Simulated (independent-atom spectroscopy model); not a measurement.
Electron backscattering and penetration of Li₄Ti₂Nb₃V₃O₁₆

Material: Li₄Ti₂Nb₃V₃O₁₆, density 4.348 g/cm³ (from a DFT-relaxed cell). Monte Carlo simulation with 6000 electron tracks, free-atom Dirac elastic cross sections and the Joy-Luo stopping power; no straggling, secondaries or channelling.

Beam tilt 0° from the normal.

```
beam (keV)  backscatter coefficient  mean exit energy / beam energy  depth holding 99 % of tracks (nm)  median deposition depth (nm)  radius holding 90 % of exits (nm)
        10                     0.22                            0.66                                640                           220                                370
        15                     0.23                            0.66                               1300                           430                                740
        30                     0.23                            0.65                               4100                          1400                               2400
```

Run: 1.8 s of CPU time on 1 thread of Intel(R) Xeon(R) Processor @ 2.60GHz (shared host), peak memory 0.87 GiB.
